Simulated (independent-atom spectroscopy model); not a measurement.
Monte Carlo simulation with 6000 electron tracks, free-atom Dirac elastic cross sections and the Joy-Luo stopping power; no straggling, secondaries or channelling. Densities come from database cells, mostly DFT-relaxed, and some compounds are hypothetical. Beam energy 50 keV, normal incidence.

Task: Order these materials by backscatter coefficient, smallest first.
A. La₃ZrSb₅ (7.118 g/cm³)
B. Li₆Co₃Ni₅O₁₆ (4.937 g/cm³)
C. Mn₃Co₃Sn₂O₁₆ (5.175 g/cm³)
D. Y₆NiBr₁₀ (4.342 g/cm³)

Result: B (0.21), C (0.26), D (0.34), A (0.41).

Run times: 4 timed runs behind this (inputs of 17 to 30 atoms) took 2 to 5 s of wall time each, on one thread of Intel Xeon at 2.6 GHz (Ice Lake). The hosts were shared, so the times are rough.
